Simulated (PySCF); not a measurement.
A molecule has these computed properties:

```
Quantity                                                                                                Value
-------------------------------------------------------------------------------------------------  ----------
mean static polarisability (B3LYP/def2-TZVPD, PySCF; gas phase, geometry B3LYP-D3(BJ)/def2-TZVP)   64.3 bohr³
orbital gap (B3LYP/def2-TZVPD, PySCF; gas phase, geometry B3LYP-D3(BJ)/def2-TZVP)                     7.00 eV
highest occupied level (B3LYP/def2-TZVPD, PySCF; gas phase, geometry B3LYP-D3(BJ)/def2-TZVP)         -7.96 eV
orbital gap (r2SCAN/def2-TZVPD, PySCF; gas phase, geometry B3LYP-D3(BJ)/def2-TZVP)                    6.35 eV
mean static polarisability (r2SCAN/def2-TZVPD, PySCF; gas phase, geometry B3LYP-D3(BJ)/def2-TZVP)  63.7 bohr³
dipole moment (B3LYP/def2-TZVPD, PySCF; gas phase, geometry B3LYP-D3(BJ)/def2-TZVP)                    0.42 D
highest occupied level (r2SCAN/def2-TZVPD, PySCF; gas phase, geometry B3LYP-D3(BJ)/def2-TZVP)        -7.39 eV
dipole moment (r2SCAN/def2-TZVPD, PySCF; gas phase, geometry B3LYP-D3(BJ)/def2-TZVP)                   0.40 D
```

### Question
Which substance is it?
A) H3IZr (SMILES [ZrH3][I])
B) BeClI (SMILES [Cl][Be][I])
C) GeI2 (SMILES [I][Ge][I])
D) ClGa (SMILES [Cl][Ga])

### Answer
B, BeClI (SMILES [Cl][Be][I]). The others differ: H3IZr (SMILES [ZrH3][I]) has orbital gap 4.04 eV (r2SCAN/def2-TZVPD, PySCF) and mean static polarisability 87.6 bohr³ (r2SCAN/def2-TZVPD, PySCF); ClGa (SMILES [Cl][Ga]) has dipole moment 2.61 D (B3LYP/def2-TZVPD, PySCF; gas phase, geometry PBE-D3(BJ)/def2-TZVP) and mean static polarisability 49.5 bohr³ (B3LYP/def2-TZVPD, PySCF; gas phase, geometry PBE-D3(BJ)/def2-TZVP); GeI2 (SMILES [I][Ge][I]) has dipole moment 1.37 D (r2SCAN/def2-TZVPD, PySCF; gas phase, geometry B3LYP-D3(BJ)/def2-SVP) and orbital gap 2.55 eV (r2SCAN/def2-TZVPD, PySCF; gas phase, geometry B3LYP-D3(BJ)/def2-SVP).
